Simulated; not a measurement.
With PBE in a plane-wave PAW code, CaIn2 in the hexagonal phase (P6_3/mmc; Ca on 2b, In on 4f) relaxes to a = 4.963 Å, c = 7.806 Å. Against the elements it lies at -447 meV/atom, with no fitted shifts.

Electronic character: metallic (no gap).

The workflow started from a Materials Project entry (that database holds measured and hypothetical structures alike); the Crystallography Open Database copy checked does not list it. Whether it is the stable phase at ambient conditions was not checked. Symmetry was held in the PBE relaxation; whether a distortion lowers the energy is not shown. Axis ratios of metals converge slowly with the k-mesh, so a and c are less sure than the volume. The references are the lowest solids computed at this level, not always the standard phases. Scalar-relativistic: spin–orbit coupling is off unless named, which matters more the heavier the elements.

Potentials: the later of the program's two PAW sets.
